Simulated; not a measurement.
YTaN3 (cubic perovskite), relaxed with PBEsol (plane waves, PAW): a = b = c = 4.014 Å, α = β = γ = 90.00°.

| Quantity | Value |
|---|---|
| ΔH_f (eV/atom) | -0.95 |
| B₀ by P(V) fit (GPa) | 218 |

Problem. The same phase is relaxed and computed with r²SCAN in the same code. What are the cell and these values now?

Solution. a = b = c = 4.030 Å, α = β = γ = 90.00°.

- ΔH_f (eV/atom) = -1.06
- B₀ by P(V) fit (GPa) = 221

Typed or built starts, not in the databases checked: YTaN3, cubic perovskite. Unstable at this level: YTaN3, cubic perovskite with PBEsol. All cells were relaxed under the symmetry of their starts (and spin orders); stability against distortions was not tested throughout. Rows with no word on spin ran without spin polarisation. Spin–orbit coupling is left out wherever it is not named.

Potentials: the earlier of the program's two PAW sets. The files were generated under PBE; for other functionals the program regenerates the frozen cores, and for LDA and PBEsol the local potential too.

The program is a plane-wave DFT code.

Formation energies count from the lowest solids of the elements computed at the same level, not from gases.
